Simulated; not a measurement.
CoSi:
```
CELL_PARAMETERS angstrom
      4.38594     0.00000     0.00000
      0.00000     4.38594     0.00000
      0.00000     0.00000     4.38594
ATOMIC_POSITIONS crystal
  Co 0.85435 0.64565 0.35435
  Co 0.64565 0.35435 0.85435
  Co 0.35435 0.85435 0.64565
  Co 0.14565 0.14565 0.14565
  Si 0.15672 0.34328 0.65672
  Si 0.34328 0.65672 0.15672
  Si 0.65672 0.15672 0.34328
  Si 0.84328 0.84328 0.84328
```

Relaxed with PBEsol. Special points in fractions of this cell's reciprocal vectors: Γ (0.000, 0.000, 0.000); X (0.000, 0.500, 0.000); M (0.500, 0.500, 0.000); R (0.500, 0.500, 0.500); X1 (0.500, 0.000, 0.000).

Question: List the band energies nearest the Fermi level at these points for PBEsol (plane waves, PAW).

Answer: In eV from the Fermi level; about four levels below and three above (degenerate sets whole), none deeper than 8.9 eV; points with the same levels are listed once.

```
k                          below                above
-  -----------------------------  -------------------
Γ  -0.94 -0.94 -0.94 -0.80 -0.80       0.01 0.01 0.01
X        -0.66 -0.66 -0.49 -0.49  1.06 1.06 1.62 1.62
M        -1.03 -1.03 -0.03 -0.03  0.64 0.64 2.15 2.15
R        -0.22 -0.22 -0.22 -0.22  5.62 5.62 5.62 5.62
```

Space group P2_13. Symmetry was held in the PBEsol relaxation. No spin polarisation was allowed.

Potentials: the earlier of the program's two PAW sets. The files were generated under PBE; for other functionals the program regenerates the frozen cores, and for LDA and PBEsol the local potential too.
